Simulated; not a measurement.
NiPt₃ and its competing phases

These are results of an electronic-structure code, DFT PBE, scalar-relativistic, plane waves, PAW, not measurements. Settings: cutoff 420 eV, Γ-centred meshes spaced at most about 0.3 Å⁻¹, and about 0.25 Å⁻¹ or finer for metals (2π included), Gaussian smearing. Spin is collinear.

Formation energies are uncorrected and refer to the elements' standard structures at the same level.

Temperature and zero-point effects are left out. The k mesh leaves some 4 meV/atom of noise in the energy of each metallic cell. Spin–orbit coupling, which can matter for Pt, is left out. Another magnetic order may lie lower.

The competitors are the elements and 3 reference phases of this chemical system (from databases or known types: Ni3Pt, NiPt, NiPt3), relaxed at the same level; other known phases may be missing.

The candidate was reached from: Ni and Pt ordered on fcc sites.

```xyz
4
Lattice="2.7667 0.0000 0.0000 0.0000 2.7667 0.0000 0.0000 0.0000 7.5994" Properties=species:S:1:pos:R:3 pbc="T T T"
Ni    0.0000    0.0000    0.0000
Pt    1.3833    1.3833    1.7444
Pt    0.0000    0.0000    3.7997
Pt    1.3833    1.3833    5.8550
```

Question: Is it stable, and against what?

Answer: Too close to call. Its formation energy is -0.054 eV/atom. The lowest competing phase at this composition is this:

```json
{"phase": "NiPt3", "space group": "Pm-3m (No. 221)", "source": "Materials Project", "share of atoms": "1.0000", "ΔE_f (eV/atom)": "-0.063"}
```

The candidate matches no cell in the subsets of the Crystallography Open Database and the Materials Project at hand. Checks: no imaginary mode at Γ (other wave vectors untested). It carries parallel moments up to 0.9 μB.
